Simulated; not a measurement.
**PaF2 in the fluorite structure**

Computed with an electronic-structure code (plane waves, PAW, 420 eV cutoff): PBE+U (U_eff = 3 eV on Pa 5f), scalar-relativistic, collinear spin, Γ-centred 6×6×6 mesh, 0.05 eV Gaussian smearing. The datasets are the program's generated set soft_2.

```
Pa F
1.0
     0.00000    3.00028    3.00028
     3.00028    0.00000    3.00028
     3.00028    3.00028    0.00000
Pa F
1 2
Cartesian
  0.0000 0.0000 0.0000
  1.5001 1.5001 1.5001
  4.5004 4.5004 4.5004
```

The structure was built from a prototype; whether the compound forms in it isn't claimed.

Starting moments: Pa 2.0 μB on each such atom, all parallel.

Two runs on this cell, alike but for how the open shells were started and searched, both converged. The ends of their outputs, energies left out:

Run A:

```
Magnetization: 2.9166 μB (14.9583 up, 12.0417 down)
Absolute magnetization: 2.9180 μB (∫|ρ↑−ρ↓|, with the PAW one-centre terms)
Per-site moments (μB) at R_I (Å): [(1.79720, 1.07181), (0.07306, 1.07181), (0.07306, 1.07181)]
Entropy (-TS):   -0.014428 eV (-4.809 meV/atom)
Fermi energy:    12.536318 eV
--- Stress (GPa, compression-positive) ---
       -1.249789       0.000000       0.000000
        0.000000      -1.249789       0.000000
        0.000000       0.000000      -1.249789
  P = ⅓ Tr σ = -1.2498 GPa (-12.498 kbar)
--- Löwdin populations: 3 sites ---
  site symbol       q [e]    m [muB]
     0     Pa     12.1994     2.8078
     1      F      7.3633     0.0385
     2      F      7.3633     0.0385
--- Occupation matrices: 1 shell (run DFT+U table (all-electron-ortho-atomic); ε = 4.03e-3) ---
  Pa0 f_5F up     Tr n = 2.1448  λ = 0.032 0.035 0.035 0.035 0.670 0.670 0.670  [4× z3 0.25 (T1u 0.75) T1u(0.75) | 3× z(x2-y2) 0.33 (T2u 1.00) T2u(1.00)]
  Pa0 f_5F dn     Tr n = 0.0901  λ = 0.009 0.009 0.009 0.011 0.011 0.011 0.030  [6× z3 0.17 (T1u 0.50) T1u(0.50) | xyz 1.00 (A2u 1.00) A2u(1.00)]
```

Run B:

```
Magnetization: 2.9137 μB (14.9568 up, 12.0432 down)
Absolute magnetization: 2.9150 μB (∫|ρ↑−ρ↓|, with the PAW one-centre terms)
Per-site moments (μB) at R_I (Å): [(1.80697, 1.07181), (0.07361, 1.07181), (0.07361, 1.07181)]
Entropy (-TS):   -0.000698 eV (-0.233 meV/atom)
Fermi energy:    12.593275 eV
--- Stress (GPa, compression-positive) ---
       -0.248539       0.000000       0.000000
        0.000000       0.423026       0.000000
        0.000000       0.000000      -0.248539
  P = ⅓ Tr σ = -0.0247 GPa (-0.247 kbar)
--- Löwdin populations: 3 sites ---
  site symbol       q [e]    m [muB]
     0     Pa     12.1906     2.7952
     1      F      7.3662     0.0422
     2      F      7.3662     0.0422
--- Occupation matrices: 1 shell (run DFT+U table (all-electron-ortho-atomic); ε = 2.00e-2, under-converged) ---
  Pa0 f_5F up     Tr n = 2.1341  λ = 0.011 0.032 0.032 0.037 0.037 0.993 0.993  [yz2 0.62 (T2u 1.00) T2u(1.00) | 4× xyz 0.25 (T1u 0.75) T1u(0.75) | 2× z(x2-y2) 0.50 (T2u 1.00) T2u(1.00)]
  Pa0 f_5F dn     Tr n = 0.0904  λ = 0.009 0.009 0.010 0.010 0.011 0.011 0.030  [7× z3 0.14 (T1u 0.43) T1u(0.43)]
```

**Question.** Which run ended in a state above the other, and by how much?

**Answer.** Run A, by 301 meV/atom. The Hubbard penalty (U/2) Σ λ(1 − λ), summed over the shells' natural occupations, is 1.33 eV in it and 0.37 eV in the other, beside a total difference of 0.90 eV a cell: fractional occupations explain most of it.

**Question.** How was each started, and what does that suggest?

**Answer.** The higher one: from atoms, symmetry kept, no search for lower states. The lower one: carried from the relaxation. That state was reached by 3 of 5 converged starts: carried from the relaxation; from atoms, default search; from atoms, wider search. Convergence alone doesn't show that the lowest state was found, so several starts are run and the lowest energy is kept. Here keeping the full symmetry without a search trapped the shell.

λ are the eigenvalues of the shell's occupation matrix; the brackets give the leading real orbital and the representation of each set, with weights.

These numbers lack spin–orbit coupling. The order of the orbitals lowers the symmetry, along an axis that is one of several equivalent ones. Site moments are of spin, integrated over atomic spheres. Outside insulating oxides and halides a U of this size tends to overlocalise the f electrons and swell the cell by several per cent or more; the magnetism that it makes in a metal isn't a prediction either. The k-mesh is coarse, so small energy differences aren't converged.

Cost: 6 of the runs behind this (inputs of 3 atoms) took 13 s to 2.2 min of wall time each (median 66 s), on 2 threads (processor not recorded). Launch command: `dft run input.yaml --threads 2 --pin off --max-ram 3072MiB --backend cpu --events-out ev --progress --plain --runs-dir out`. The program was a development build.
